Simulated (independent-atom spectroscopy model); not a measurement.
**X-ray reflectivity of VO₂ / GaAs / GaN**

Calculated: specular X-ray reflectivity by Parratt recursion with Névot-Croce roughness and Henke factors; no beam divergence or background; θ is the grazing angle of incidence, not 2θ. Photon energy 8047.8 eV; layers from the top.

```
layer  density (g/cm³)  thickness (nm)  roughness of its top (nm)
  VO₂             3.99             3.1                       0.11
 GaAs             4.92            29.5                       0.87
  GaN             6.15       substrate                       0.96
```

(θ (°), log₁₀ R): (0.080, -0.01), (0.110, -0.02), (0.140, -0.02), (0.170, -0.03), (0.200, -0.04), (0.230, -0.05), (0.260, -0.07), (0.290, -0.13), (0.320, -0.63), (0.350, -1.20), (0.380, -1.29), (0.410, -1.30), (0.440, -2.04), (0.470, -2.02), (0.500, -1.84), (0.530, -2.17), (0.560, -2.68), (0.590, -2.40), (0.620, -2.35), (0.650, -2.67), (0.680, -3.00), (0.710, -2.77), (0.740, -2.72), (0.770, -2.96), (0.800, -3.24), (0.830, -3.08), (0.860, -3.00), (0.890, -3.16), (0.920, -3.41), (0.950, -3.35), (0.980, -3.25), (1.010, -3.33), (1.040, -3.53), (1.070, -3.58), (1.100, -3.49), (1.130, -3.51), (1.160, -3.65), (1.190, -3.75), (1.220, -3.71), (1.250, -3.69), (1.280, -3.78), (1.310, -3.90), (1.340, -3.91), (1.370, -3.89), (1.400, -3.93), (1.430, -4.03), (1.460, -4.08), (1.490, -4.07), (1.520, -4.09), (1.550, -4.16)

The reflectivity stays below one half from 0.32° on. Away from its ends the grid shows 8 minima deeper than 0.02 in log₁₀ R, and log₁₀ R is -4.2 at 1.55°.
